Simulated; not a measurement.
Input:

Input:
```yaml
crystal:
  lattice:
    - [3.905475958, 0.0, 0.0]
    - [-1.952737979, 3.3822413935, 0.0]
    - [0.0, 0.0, 47.0]
  periodic: [true, true, false]
  atoms:
    - { symbol: Ge, position: [0.0, 0.0, 0.4216570058] }
    - { symbol: Ge, position: [0.3333333333, 0.6666666667, 0.4384250657] }
    - { symbol: Ge, position: [0.3333333333, 0.6666666667, 0.4911651088] }
    - { symbol: Ge, position: [0.6666666667, 0.3333333333, 0.5088348912] }
    - { symbol: Ge, position: [0.6666666667, 0.3333333333, 0.5615749343] }
    - { symbol: Ge, position: [0.0, 0.0, 0.5783429942] }
    - { symbol: H, position: [0.0, 0.0, 0.3884901008] }
    - { symbol: H, position: [0.0, 0.0, 0.6115098992] }
kpoints:
  mp_grid: { grid: [12, 12, 1] }
basis: { xc_grid: 2 }
hamiltonian:
  xc: pbe
  pseudopotentials: { kind: paw }
scf:
  occupations: { method: gaussian, width: 0.005 }
relax:
  f_tol: 0.005
  max_steps: 150
output:
  eigenvalues: true
  stress: true
  write_potential: true
  volumetric_format: []
```

Output (shortened):

```
WARN output.stress: scf.convergence.dr2_threshold = 2.5e-8 eV (the default of a walk held to its f_tol) is looser than the 8e-10 eV advised for a printed …
Pseudopotential: Ge, paw, valence charge 14
Pseudopotential: H, paw, valence charge 1
Functional definition: PBE
Crystal: 8 atoms, lattice volume = 620.835 Å³
Basis set: ecut = 420 eV, 12265 PW (Γ), exchange–correlation on 54×54×640 points (8 copies of the dense FFT grid, shifted against one another)
Bands: 52, of which v1, the nominal top of the filled ones, is band 43 counted from 1 (42 counted from 0)
Symmetry: 12 space group operations
Space group: P-3m1 (ITA 164), of the structure as read, at distance tolerance 8.5e-5 Å
k-points: 19 of 144
SCF iter   1: F=—  HF=-25800.873734 eV  |F-HF|=—  |Δ(HF+E_count)|=         —  Δρ=8.70e-4  dr2=1.88e-2  ethr=1.77e-3  ⟨swp⟩=11.3  Hψ=4664  notcnv=0  defer=1
preconditioner: auto → Resta (q_TF=auto, 1.963 Å⁻¹)
SCF iter   2: F=—  HF=-25800.869265 eV  |F-HF|=—  |Δ(HF+E_count)|=   4.47e-3  Δρ=5.88e-4  dr2=2.61e-2  ethr=2.19e-5  ⟨swp⟩=5.0  Hψ=2561  notcnv=0  defer=72
SCF iter   3: F=—  HF=-25800.865513 eV  |F-HF|=—  |Δ(HF+E_count)|=   3.75e-3  Δρ=3.24e-4  dr2=1.42e-3  ethr=2.19e-5  ⟨swp⟩=3.7  Hψ=1301  notcnv=0  defer=72
SCF iter   4: F=—  HF=-25800.865764 eV  |F-HF|=—  |Δ(HF+E_count)|=   2.51e-4  Δρ=1.12e-4  dr2=8.46e-5  ethr=1.65e-6  ⟨swp⟩=3.7  Hψ=2121  notcnv=0  defer=72
SCF iter   5: F=—  HF=-25800.865673 eV  |F-HF|=—  |Δ(HF+E_count)|=   9.06e-5  Δρ=3.73e-5  dr2=7.49e-6  ethr=9.84e-8  ⟨swp⟩=3.2  Hψ=2114  notcnv=0  defer=72
SCF iter   6: F=—  HF=-25800.865677 eV  |F-HF|=—  |Δ(HF+E_count)|=   4.21e-6  Δρ=1.18e-5  dr2=7.26e-7  ethr=8.71e-9  ⟨swp⟩=3.1  Hψ=1997  notcnv=0  defer=72
SCF iter   7: F=-25800.865678 eV  HF=-25800.865678 eV  |F-HF|=1.77e-7  |Δ(HF+E_count)|=   8.26e-8  Δρ=3.78e-6  dr2=6.97e-8  ethr=7.27e-10  ⟨swp⟩=24.4  Hψ=9804  notcnv=0
SCF 1 converged in 7 iterations: F = -25800.865678 eV  dr2 = 6.97e-8
relax step   1: F+E_penalty+E_count = -25800.86567774 eV  Δ(F+E_penalty+E_count) = +0.000e0 eV  max|allowed force component| = 4.945e-1 eV/Å  Δτ_max = 0.0000 Å  (7 SCF iters, dr2 threshold 6.25e-7 eV, accepted)
Crystal: 8 atoms, lattice volume = 620.835 Å³
iter 1 solved again at ethr=9.81e-5 eV; its pass at ethr=3.10e-3 eV (dr2=8.44e-2 eV) is discarded
SCF iter   1: F=—  HF=-25800.920241 eV  |F-HF|=—  |Δ(HF+E_count)|=         —  Δρ=4.81e-3  dr2=8.34e-2  ethr=9.81e-5  ⟨swp⟩=2.9  Hψ=3382  notcnv=0  defer=75
preconditioner: auto → Resta (q_TF=auto, 1.963 Å⁻¹)
SCF iter   2: F=—  HF=-25800.909876 eV  |F-HF|=—  |Δ(HF+E_count)|=   1.04e-2  Δρ=1.98e-3  dr2=3.20e-2  ethr=9.70e-5  ⟨swp⟩=3.5  Hψ=1347  notcnv=0  defer=75
SCF iter   3: F=—  HF=-25800.913319 eV  |F-HF|=—  |Δ(HF+E_count)|=   3.44e-3  Δρ=1.54e-3  dr2=5.70e-2  ethr=3.72e-5  ⟨swp⟩=4.6  Hψ=1526  notcnv=0  defer=75
SCF iter   4: F=—  HF=-25800.905342 eV  |F-HF|=—  |Δ(HF+E_count)|=   7.98e-3  Δρ=2.41e-4  dr2=2.18e-4  ethr=3.72e-5  ⟨swp⟩=3.9  Hψ=1557  notcnv=0  defer=71
SCF iter   5: F=—  HF=-25800.905212 eV  |F-HF|=—  |Δ(HF+E_count)|=   1.30e-4  Δρ=5.68e-5  dr2=2.08e-5  ethr=2.53e-7  ⟨swp⟩=4.1  Hψ=2127  notcnv=0  defer=71
SCF iter   6: F=-25800.905215 eV  HF=-25800.905215 eV  |F-HF|=6.00e-7  |Δ(HF+E_count)|=   3.11e-6  Δρ=1.49e-5  dr2=8.59e-7  ethr=1.78e-8  ⟨swp⟩=26.4  Hψ=11589  notcnv=0
SCF 2 converged in 6 iterations: F = -25800.905215 eV  dr2 = 8.59e-7
  Residual-converged pass: ⟨swp⟩=1.1  Hψ=1066  notcnv=0  max |occ|·‖R‖ = 7.1e-9 eV (tolerance 1.0e-8 eV)  dr2=8.59e-7  dr2_onsite=1.76e-7  max |Δocc| = 0.0e0
relax step   2: F+E_penalty+E_count = -25800.90521544 eV  Δ(F+E_penalty+E_count) = -3.954e-2 eV  max|allowed force component| = 8.696e-2 eV/Å  Δτ_max = 0.1088 Å  (6 SCF iters, dr2 threshold 1.53e-5 eV, accepted)
Crystal: 8 atoms, lattice volume = 620.835 Å³
SCF iter   1: F=—  HF=-25800.909441 eV  |F-HF|=—  |Δ(HF+E_count)|=         —  Δρ=1.32e-3  dr2=6.47e-3  ethr=7.34e-5  ⟨swp⟩=4.2  Hψ=1831  notcnv=0  defer=69
preconditioner: auto → Resta (q_TF=auto, 1.963 Å⁻¹)
SCF iter   2: F=—  HF=-25800.908898 eV  |F-HF|=—  |Δ(HF+E_count)|=   5.43e-4  Δρ=5.58e-4  dr2=3.05e-3  ethr=7.52e-6  ⟨swp⟩=3.9  Hψ=1563  notcnv=0  defer=69
SCF iter   3: F=—  HF=-25800.909169 eV  |F-HF|=—  |Δ(HF+E_count)|=   2.71e-4  Δρ=4.60e-4  dr2=5.01e-3  ethr=3.55e-6  ⟨swp⟩=4.4  Hψ=1537  notcnv=0  defer=69
SCF iter   4: F=—  HF=-25800.908475 eV  |F-HF|=—  |Δ(HF+E_count)|=   6.94e-4  Δρ=5.53e-5  dr2=1.49e-5  ethr=3.55e-6  ⟨swp⟩=3.8  Hψ=1370  notcnv=0  defer=69
SCF iter   5: F=—  HF=-25800.908418 eV  |F-HF|=—  |Δ(HF+E_count)|=   5.69e-5  Δρ=1.48e-5  dr2=1.63e-6  ethr=1.73e-8  ⟨swp⟩=3.7  Hψ=1916  notcnv=0  defer=69
iter 6 did not close the SCF: its close was put off until two iterations running show no level that it waits for move by more than its bar …
SCF iter   6: F=-25800.908419 eV  HF=-25800.908419 eV  |F-HF|=3.50e-8  |Δ(HF+E_count)|=   2.82e-7  Δρ=3.68e-6  dr2=7.70e-8  ethr=5.50e-10  ⟨swp⟩=23.5  Hψ=9772  notcnv=0
iter 7 did not close the SCF: its close was put off until two iterations running show no level that it waits for move by more than its bar …
SCF iter   7: F=-25800.908419 eV  HF=-25800.908419 eV  |F-HF|=1.78e-8  |Δ(HF+E_count)|=   5.12e-8  Δρ=1.17e-6  dr2=4.78e-9  ethr=8.96e-11  ⟨swp⟩=9.6  Hψ=6425  notcnv=0
SCF iter   8: F=-25800.908419 eV  HF=-25800.908419 eV  |F-HF|=4.80e-10  |Δ(HF+E_count)|=   1.90e-8  Δρ=2.09e-7  dr2=5.91e-10  ethr=5.55e-12  ⟨swp⟩=8.7  Hψ=5969  notcnv=0
SCF 3 converged in 8 iterations: F = -25800.908419 eV  dr2 = 5.91e-10
relax step   3: F+E_penalty+E_count = -25800.90841862 eV  Δ(F+E_penalty+E_count) = -3.203e-3 eV  max|allowed force component| = 1.585e-2 eV/Å  Δτ_max = 0.0298 Å  (8 SCF iters, dr2 threshold 4.73e-7 eV, accepted)
Crystal: 8 atoms, lattice volume = 620.835 Å³
SCF iter   1: F=—  HF=-25800.908510 eV  |F-HF|=—  |Δ(HF+E_count)|=         —  Δρ=9.15e-5  dr2=4.01e-5  ethr=3.70e-7  ⟨swp⟩=3.0  Hψ=1734  notcnv=0  defer=69
preconditioner: auto → Resta (q_TF=auto, 1.963 Å⁻¹)
SCF iter   2: F=—  HF=-25800.908418 eV  |F-HF|=—  |Δ(HF+E_count)|=   9.20e-5  Δρ=3.74e-5  dr2=3.21e-5  ethr=4.67e-8  ⟨swp⟩=2.3  Hψ=1358  notcnv=0  defer=69
SCF iter   3: F=—  HF=-25800.908415 eV  |F-HF|=—  |Δ(HF+E_count)|=   2.37e-6  Δρ=3.53e-5  dr2=1.34e-5  ethr=3.74e-8  ⟨swp⟩=2.8  Hψ=1193  notcnv=0  defer=69
SCF iter   4: F=—  HF=-25800.908452 eV  |F-HF|=—  |Δ(HF+E_count)|=   3.65e-5  Δρ=1.58e-5  dr2=1.89e-6  ethr=1.56e-8  ⟨swp⟩=2.3  Hψ=1205  notcnv=0  defer=69
SCF iter   5: F=—  HF=-25800.908452 eV  |F-HF|=—  |Δ(HF+E_count)|=   1.41e-7  Δρ=4.15e-6  dr2=1.54e-7  ethr=2.19e-9  ⟨swp⟩=2.2  Hψ=1133  notcnv=0  defer=69
iter 6 did not close the SCF: its close was put off until two iterations running show no level that it waits for move by more than its bar …
SCF iter   6: F=-25800.908452 eV  HF=-25800.908452 eV  |F-HF|=1.41e-9  |Δ(HF+E_count)|=   2.91e-9  Δρ=7.11e-7  dr2=6.75e-9  ethr=2.91e-11  ⟨swp⟩=16.1  Hψ=8063  notcnv=0
iter 7 did not close the SCF: its close was put off until two iterations running show no level that it waits for move by more than its bar …
SCF iter   7: F=-25800.908452 eV  HF=-25800.908452 eV  |F-HF|=1.71e-10  |Δ(HF+E_count)|=   2.26e-9  Δρ=8.90e-8  dr2=1.18e-10  ethr=7.85e-12  ⟨swp⟩=8.0  Hψ=5591  notcnv=0
SCF iter   8: F=-25800.908452 eV  HF=-25800.908452 eV  |F-HF|=3.64e-12  |Δ(HF+E_count)|=  1.78e-10  Δρ=2.42e-8  dr2=4.60e-12  ethr=1.00e-12  ⟨swp⟩=6.2  Hψ=4534  notcnv=0
SCF 4 converged in 8 iterations: F = -25800.908452 eV  dr2 = 4.60e-12
relax step   4: F+E_penalty+E_count = -25800.90845176 eV  Δ(F+E_penalty+E_count) = -3.313e-5 eV  max|allowed force component| = 1.314e-3 eV/Å  Δτ_max = 0.0022 Å  (8 SCF iters, accepted)
WARN: The output density's exchange-correlation potential varies sharply where the density is thin …
the relaxation is at rest under the 12 symmetry operations that the run kept from its start: a minimum is not shown …
SCF converged after 8 iterations
Free energy (F): -25800.908452 eV
Harris-Foulkes:  -25800.908452 eV  (|F-HF|=3.64e-12)
Internal energy: -25800.908452 eV  (E = F + TS)
E sigma→0 (E₀):  -25800.908452 eV
Fermi energy:    -3.618068 eV
--- Per-component energies (eV) ---
  E_band       = -1976.944790
  E_kinetic    = 697.461026
  E_local      = -442473.777916  (includes V_loc(G=0)·N_el)
  E_nonlocal   = 2517.680161
  E_hartree    = 219788.589257
  E_xc         = -471.682040
  E_vxc        = -411.276853  (∫ρ·V_xc dr)
  E_paw        = -12123.146483  (= ΣΔE_a)
  E_vpaw       = -1884.209720  (= ΣTr[D̂ρ^β])
  E_aug_tail   = -0.000721  (compensation charges beyond the density's cutoff)
  E_ewald      = 206263.968265
  E_smearing   =  0.000000  (= −TS)
  E_closure    = 0.000000  (closes the sum)
  Σ components = -25800.908452   (vs F -25800.908452, Δ=0.00e0)
  [band-id]    e_kinetic+e_local+e_nonlocal+2·e_hartree+e_vxc+e_vpaw+e_augmentation_tail = -1976.945510   (vs E_band -1976.944790, Δ=-7.20e-4)
--- Forces (eV/Å), atoms counted from 1 ---
  atom   1  Ge     0.00000000     0.00000000     0.00108935
  atom   2  Ge     0.00000000     0.00000000     0.00031820
  atom   3  Ge     0.00000000     0.00000000    -0.00021249
  atom   4  Ge     0.00000000     0.00000000     0.00021249
  atom   5  Ge     0.00000000     0.00000000    -0.00031820
  atom   6  Ge     0.00000000     0.00000000    -0.00108935
  atom   7  H      0.00000000     0.00000000    -0.00131367
  atom   8  H      0.00000000     0.00000000     0.00131367
  max |Σ_I F_I| component: 2.17e-19 eV/Å
--- 2D stress c σ (N/m, compression-positive) ---
        7.645999       0.000000       0.000000
        0.000000       7.645999       0.000000
        0.000000       0.000000       0.000000
  P = ½ c Tr σ = 7.6460 N/m
--- Band table (eV; the first three rows and the last of 19) ---
  k-point 0: bands = ["-28.9084", "-28.9084", "-28.8826", "-28.8826", "-28.8745", "-28.8745", "-28.8491", "-28.8419", "-28.8195", "-28.8195", "-28.7900", "-28.7900", "-28.7878", "-28.7878", "-28.7189", "-28.7189", "-28.6320", "-28.6320", "-28.6289", …
  k-point 1: bands = ["-28.9104", "-28.9096", "-28.8840", "-28.8830", "-28.8766", "-28.8748", "-28.8471", "-28.8452", "-28.8162", "-28.8125", "-28.7866", "-28.7854", "-28.7829", "-28.7815", "-28.7187", "-28.7187", "-28.6441", "-28.6374", "-28.6311", …
  k-point 2: bands = ["-28.9137", "-28.9119", "-28.8873", "-28.8835", "-28.8814", "-28.8741", "-28.8539", "-28.8380", "-28.8069", "-28.8022", "-28.7782", "-28.7732", "-28.7694", "-28.7665", "-28.7179", "-28.7178", "-28.6675", "-28.6493", "-28.6406", …
  k-point 18: bands = ["-28.9293", "-28.9158", "-28.9158", "-28.8951", "-28.8951", "-28.8300", "-28.8267", "-28.7941", "-28.7941", "-28.7310", "-28.7310", "-28.7302", "-28.7261", "-28.7132", "-28.7132", "-28.6978", "-28.6977", "-28.6948", "-28.6948", …
  ° read free of the cell's end (the report's vacuum.weakly_bound_levels)
--- Relaxed structure (4 steps of the walk, 4 accepted, 0 SCFs on fresh bases) ---
  F+E_penalty+E_count = -25800.90845176 eV   max|allowed force component| = 1.314e-3 eV/Å
  cell:  # Å, volume = 620.8353 Å³
    - [3.90547595800152, 0.0, 0.0]
    - [-1.95273797900076, 3.3822413934986835, 0.0]
    - [0.0, 0.0, 47.0]
  atoms:
    - { symbol: Ge, position: [-1.4956351986660328e-18, 0.0, 0.41997788161347566] }
    - { symbol: Ge, position: [0.3333333333333333, 0.6666666666666667, 0.4381106708122431] }
    - { symbol: Ge, position: [0.3333333333333333, 0.6666666666666667, 0.4905402426142258] }
    - { symbol: Ge, position: [0.6666666666666666, 0.3333333333333333, 0.5094597573857744] }
    - { symbol: Ge, position: [0.6666666666666666, 0.3333333333333333, 0.561889329187757] }
    - { symbol: Ge, position: [1.4956351986660324e-18, 0.0, 0.5800221183865245] }
    - { symbol: H, position: [-1.4107625835314141e-18, 0.0, 0.3869062616542217] }
    - { symbol: H, position: [1.4107625835314155e-18, 0.0, 0.6130937383457784] }
```

Cost: around 3 core-minutes (rough) on shared cores.

This run is a variant of the relaxed cell: strain -4 % along x, -4 % along y, atoms relaxed.

The layer was typed in or built on a layer type; whether it exists free-standing was not checked. The strained cell keeps its size and symmetry.

Potentials: the later of the program's two PAW sets.

The program is a plane-wave DFT code.
